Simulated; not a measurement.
Ge (space group P6_3/mmc)

```
Ge
1.0
    3.99838     0.00000     0.00000
   -1.99919     3.46270     0.00000
    0.00000     0.00000     6.59296
Ge
4
Cartesian
  1.99919   1.15423   0.41437
  0.00000   2.30847   6.17858
  0.00000   2.30847   3.71085
  1.99919   1.15423   2.88210
```

The slice is a (1 -1 0 0) plane (indices of the conventional cell) through the point (0.333, 0.667, 0.937) (fractional), spanned by u = [110] and v = [001] in vectors of this cell: u (4.00 Å) and v (6.59 Å, at 90° to u). It covers one period; positions are fractions (u, v).

All values below come from PBEsol (plane waves to 420 eV, PAW, scalar-relativistic). k mesh 10×10×5. These are valence fields of a PAW run, semicore shells included where kept as valence: close to a nucleus they are smooth pseudo fields. Ge was relaxed with its symmetry unable to fall. This structure of Ge comes from the Materials Project and wasn't matched to a measured cell, so whether it has been observed is unchecked; the measured ambient cells at hand have space group No. 227.

The ELF has a maximum in the middle third of the Ge–Ge line. Where, and how high?

0.70, 1.2 Å from Ge.

What is the valence density on the shortest Ge–Ge line in this plane (2.47 Å), at its midpoint?

0.50 e/Å³.

Predict the map of the valence electron density on the slice.


```
|875322111122357|
|654321100112345|
|443221000012234|
|333211000011233|
|333211000011233|
|443221000012234|
|654321100112345|
|875322111122357|
|986432222223468|
|875432222223457|
|654332222223345|
|333322222222333|
|222222222222222|
|111111122111111|
|000011111111000|
|000001111110000|
|000001111110000|
|000011111111000|
|111111122111111|
|222222222222222|
|333322222222333|
|654332222223345|
|875432222223457|
|986432222223468|
```
Scale: ten equal steps from -1.50 (start of '0') to 1.75 (end of '9'), in the order '0123456789'. Values: log₁₀ of the valence density in e/Å³. The map has 15 points along u (one character each, u = 0 at the left) and 24 along v (v = 0 in the bottom row). The scale is logarithmic, as a density can span decades between atoms and voids.
